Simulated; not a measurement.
TiPbO3 (tetragonal-perovskite type, space group P4mm)

```
TiPbO3
1.0
    3.83842     0.00000     0.00000
    0.00000     3.83842     0.00000
    0.00000     0.00000     4.78436
Ti Pb O
1 1 3
Cartesian
  1.91921   1.91921   2.30211
  0.00000   0.00000   0.19228
  1.91921   1.91921   4.04198
  1.91921   0.00000   1.76974
  0.00000   1.91921   1.76974
```

The volume is varied about the relaxed value V₀ at fixed cell shape. The atoms relax within the cell's symmetry.

Calculation: PBE (plane waves to 420 eV, PAW, scalar-relativistic). k mesh 9×9×7 (Γ-centred), Fermi-Dirac smearing 0.05 eV. Energies are smeared free energies. Compression counts positive. Some relaxations began with atoms very close together and may have settled on another branch. Spin-orbit coupling is left out, though Pb is heavy. The PAW data are the program's earlier set. TiPbO3 is run without spin polarisation. TiPbO3 was relaxed with its symmetry unable to fall. ΔE is measured from the relaxed starting cell.

Q: Estimate the ΔE (kJ/mol of atoms) and P (GPa) for V/V₀ = 0.900, 0.940, 1.020, 1.040, 1.100.

A: 
```csv
V/V₀,ΔE (kJ/mol of atoms),P (GPa)
0.900,4.40,11.7
0.940,1.43,6.0
1.020,0.13,-1.5
1.040,0.49,-2.8
1.100,2.70,-5.7
```

(Under strain, the slope of the energy per volume gives the stress and its curvature an elastic modulus.)
